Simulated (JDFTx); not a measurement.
Co(110) slab cut from bulk Co (space group Fm-3m, indices of the conventional cell, lattice of the Materials Project entry mp-102, not re-optimised): 5 atoms in 5 planes, a (1×1) cell of 8.73 Å² (|a| = 3.513, |b| = 2.484 Å), 4.7 Å between the outermost planes, cell height 24.0 Å, 8×10×1 k mesh, Fermi smearing 0.004 Ha, spin-polarised from a ferromagnetic start. This isn't the element's usual form at ambient conditions.

Adsorbate: NH on both faces at 1.00 monolayer, started bridge and relaxed in vacuum, keeping the symmetry of the start.

Computed with JDFTx (a modified build): PBE, GBRV ultrasoft potentials, plane waves to 20/100 Ha. The adsorption energy per NH is [E(slab + 2 NH) − E(slab)]/2 − (E(NH3) − E(H2)), with the gas molecules relaxed at the same level and slab energies taken as (E + F)/2, the usual estimate of zero smearing. In reaction energies these potentials put H₂ about 0.03 eV too high against large-basis PBE. These are electronic energies without vibrational corrections. Reconstruction of the substrate beyond this cell is outside the model.

Question: Predict the adsorption energy and the geometry, and the change of the work function.

Answer: 1.26 eV. N sits 0.50 Å above the highest substrate atom, bound to 1 Co at 1.87 Å; N–H is 1.03 Å. The work function goes from 4.43 to 2.50 eV. In linear PCM (GLSSA13), water, 1 M KCl, at zero charge, the adsorption energy is 1.26 eV and the potential of zero charge moves from -0.31 to -2.10 V vs SHE (4.44 V convention).
